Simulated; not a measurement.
An unnamed-code run. Input:

Unnamed-code input:
```yaml
crystal:
  lattice:
    - [3.7386910643, 0.0, 0.0]
    - [-1.8693455321, 3.2378014385, 0.0]
    - [0.0, 0.0, 5.9961671686]
  atoms:
    - { symbol: Na, position: [0.3333333333, 0.6666666667, 0.25] }
    - { symbol: Na, position: [0.6666666667, 0.3333333333, 0.75] }
kpoints:
  mp_grid: { grid: [13, 13, 7] }
basis: { xc_grid: 2 }
hamiltonian:
  xc: pbesol
  pseudopotentials: { kind: paw }
scf:
  occupations: { method: gaussian, width: 0.1 }
relax:
  f_tol: 0.01
  max_steps: 60
  cell: { stress_tol: 0.004 }
output: { eigenvalues: true }
```

Output (shortened):

```
Relaxation: its limit of steps is 60 (relax.max_steps)
Pseudopotentials: kind: paw
Pseudopotential: Na, paw, valence charge 9
Functional definition: PBEsol
Crystal: 2 atoms, lattice volume = 72.584 Å³
Basis set: ecut = 420 eV, 1413 PW (Γ), exchange–correlation on 50×50×90 points (8 copies of the dense FFT grid, shifted against one another)
Bands: 13, of which v1, the nominal top of the filled ones, is band 9 counted from 1 (8 counted from 0)
Symmetry: 24 space group operations
Space group: P63/mmc (ITA 194), of the structure as read, at distance tolerance 4.2e-5 Å
k-points: 84 of 1183
PAW frozen core: Na, regenerated for the run's functional, and the local potential with it
Initial wavefunctions: pseudopotential atomic-orbital guess
Eigensolver: davidson
Functional: x = pbesol(κ = 0.804, μ = 0.12345679012345678), c = pbesol(β = 0.046)
all-band conjugate gradients solve this SCF's bands
SCF 1 converged in 6 iterations: F = -2951.739008 eV  dr2 = 9.05e-9
relax step   1: F+E_penalty+E_count = -2951.73900848 eV  Δ(F+E_penalty+E_count) = +0.000e0 eV  max|allowed force component| = 1.084e-19 eV/Å  Δτ_max = 0.0000 Å  P = +0.021 GPa  Ω = 72.584 Å³  (6 SCF iters, dr2 threshold 1.00e-7 eV, accepted)
density extrapolation: transplant  |δρ|_rms = 3.953e-3 e/Å³  SAD shift = 3.033e-3 e/Å³
Crystal: 2 atoms, lattice volume = 72.625 Å³
Initial density: handed on by an earlier stage of this run
Initial wavefunctions: those handed on with the density
SCF 2 converged in 3 iterations: F = -2951.739332 eV  dr2 = 1.33e-9
relax step   2: F+E_penalty+E_count = -2951.73933185 eV  Δ(F+E_penalty+E_count) = -3.234e-4 eV  max|allowed force component| = 2.168e-19 eV/Å  Δτ_max = 0.0000 Å  P = +0.016 GPa  Ω = 72.625 Å³  energy of the carried Pulay correction = -2.714e-7 eV  (3 SCF …
density extrapolation: transplant  |δρ|_rms = 3.952e-3 e/Å³  SAD shift = 2.854e-2 e/Å³
Crystal: 2 atoms, lattice volume = 72.809 Å³
Basis set: ecut = 420 eV, 1401 PW (Γ), exchange–correlation on 50×50×90 points (8 copies of the dense FFT grid, shifted against one another)
SCF 3 converged in 4 iterations: F = -2951.740585 eV  dr2 = 8.14e-9
relax step   3: F+E_penalty+E_count = -2951.74058500 eV  Δ(F+E_penalty+E_count) = -1.253e-3 eV  max|allowed force component| = 1.265e-19 eV/Å  Δτ_max = 0.0000 Å  P = -0.009 GPa  Ω = 72.809 Å³  energy of the carried Pulay correction = -1.383e-6 eV  (4 SCF …
density extrapolation: transplant  |δρ|_rms = 3.948e-3 e/Å³  SAD shift = 4.838e-3 e/Å³
Crystal: 2 atoms, lattice volume = 72.691 Å³
SCF 4 converged in 3 iterations: F = -2951.740656 eV  dr2 = 9.01e-9
relax step   4: F+E_penalty+E_count = -2951.74065557 eV  Δ(F+E_penalty+E_count) = -7.056e-5 eV  max|allowed force component| = 2.168e-19 eV/Å  Δτ_max = 0.0000 Å  P = +0.004 GPa  Ω = 72.691 Å³  energy of the carried Pulay correction = -5.834e-7 eV  (3 SCF …
density extrapolation: transplant  |δρ|_rms = 3.953e-3 e/Å³  SAD shift = 4.979e-4 e/Å³
Crystal: 2 atoms, lattice volume = 72.731 Å³
SCF 5 converged in 4 iterations: F = -2951.740656 eV  dr2 = 2.96e-11
relax step   5: F+E_penalty+E_count = -2951.74065583 eV  Δ(F+E_penalty+E_count) = -2.633e-7 eV  max|allowed force component| = 0.0 eV/Å  Δτ_max = 0.0000 Å  P =  0.000 GPa  Ω = 72.731 Å³  energy of the carried Pulay correction = -8.652e-7 eV  (4 SCF iters, dr2 …
Crystal: 2 atoms, lattice volume = 72.731 Å³
Initial wavefunctions: pseudopotential atomic-orbital guess (no wavefunctions were taken with the density)
SCF 6 converged in 7 iterations: F = -2951.740654 eV  dr2 = 9.38e-14
relax step   6: F+E_penalty+E_count = -2951.74065429 eV  Δ(F+E_penalty+E_count) = +1.544e-6 eV  max|allowed force component| = 0.0 eV/Å  Δτ_max = 0.0000 Å  P = +0.000 GPa  Ω = 72.731 Å³  stress off target by 3.88e-4 GPa  SCF on the basis re-selected at this …
SCF converged after 7 iterations
Free energy (F): -2951.740654 eV
Harris-Foulkes:  -2951.740654 eV  (|F-HF|=9.09e-13)
Internal energy: -2951.736864 eV  (E = F + TS)
E sigma→0 (E₀):  -2951.738759 eV
Entropy (-TS):   -0.003790 eV (-1.895 meV/atom)
Fermi energy:    1.791856 eV
--- Per-component energies (eV) ---
  E_band       = -478.491319
  E_kinetic    = 240.407086
  E_local      = -2874.871887  (includes V_loc(G=0)·N_el)
  E_nonlocal   = 231.744098
  E_hartree    = 1049.863689
  E_xc         = -75.328947
  E_vxc        = -97.367075  (∫ρ·V_xc dr)
  E_paw        = -506.903279  (= ΣΔE_a)
  E_vpaw       = -78.130871  (= ΣTr[D̂ρ^β])
  E_aug_tail   = -0.000042  (compensation charges beyond the density's cutoff)
  E_ewald      = -1016.756970
  E_core_change = 0.109388  (= ΣΔE_core)
  E_smearing   = -0.003790  (= −TS)
  E_closure    = 0.000000  (closes the sum)
  Σ components = -2951.740654   (vs F -2951.740654, Δ=0.00e0)
--- Forces (eV/Å), atoms counted from 1 ---
  atom   1  Na     0.00000000     0.00000000     0.00000000
  atom   2  Na     0.00000000     0.00000000     0.00000000
  max |Σ_I F_I| component: 0.00e0 eV/Å
--- Stress (GPa, compression-positive) ---
        0.000388       0.000000       0.000000
        0.000000       0.000388       0.000000
        0.000000       0.000000       0.000140
  P = ⅓ Tr σ = 0.0003 GPa (0.003 kbar)
  The stress holds the Pulay correction. Without it, at fixed plane waves, as pw.x and ABINIT print it: P = -0.0008 GPa
  The stress includes an estimate of the error left by incomplete SCF convergence (largest component  0.0000 GPa; it does not cover the PAW one-centre terms).
--- Band table (eV; the first three rows and the last of 84) ---
  k-point 0: bands = ["-50.9063", "-50.9044", "-23.0088", "-22.9780", "-22.9780", "-22.9732", "-22.9732", "-22.9723", "-1.5157", "2.2734", "2.6945", "12.0017", "12.0017"]
  k-point 1: bands = ["-50.9062", "-50.9045", "-23.0070", "-22.9778", "-22.9778", "-22.9741", "-22.9734", "-22.9734", "-1.4316", "1.4274", "3.6833", "11.4084", "12.0633"]
  k-point 2: bands = ["-50.9059", "-50.9047", "-23.0019", "-22.9792", "-22.9771", "-22.9771", "-22.9741", "-22.9741", "-1.1799", "0.5480", "4.9913", "9.7033", "12.2380"]
  k-point 83: bands = ["-50.9037", "-50.9037", "-23.0034", "-23.0033", "-22.9967", "-22.9947", "-22.9804", "-22.9798", "3.2685", "3.7121", "4.2117", "4.4586", "5.2213"]
  band table: 13 of 13 bands, residual norms ≤ 1.0e-3 eV
--- Relaxed structure (5 steps of the walk, 5 accepted, 1 SCFs on fresh bases) ---
  F+E_penalty+E_count = -2951.74065429 eV   max|allowed force component| = 0.0 eV/Å   (the final SCF, on the basis selected at the relaxed cell)
to start a new deck from the relaxed geometry:
  cell:  # Å, volume = 72.7312 Å³
    - [3.6997119276814106, -2.8566595957645765e-11, 0.0]
    - [-1.8498559638159657, 3.2040445160706805, 0.0]
    - [0.0, 0.0, 6.135565062608833]
  atoms:
    - { symbol: Na, position: [0.3333333333333333, 0.6666666666666667, 0.25] }
    - { symbol: Na, position: [0.6666666666666666, 0.3333333333333333, 0.75] }
```

Cost: around 22 core-seconds (rough) on shared cores.

Space group P6_3/mmc (hcp (Mg type)). The workflow started from a Materials Project entry (that database holds measured and hypothetical structures alike); the Crystallography Open Database files this formula in space group No. 194, but the cells were not matched. It is not the phase usual at ambient conditions (space group No. 229). The energy hardly depends on the ratio c/a here, and only one k-mesh and smearing width were run, so the relaxed c/a may be off by as much as it changed. The PBEsol relaxation kept the symmetry of its start; its stability against distortions is not shown here.

Potentials: the later of the program's two PAW sets.

The unnamed code is a plane-wave DFT program.
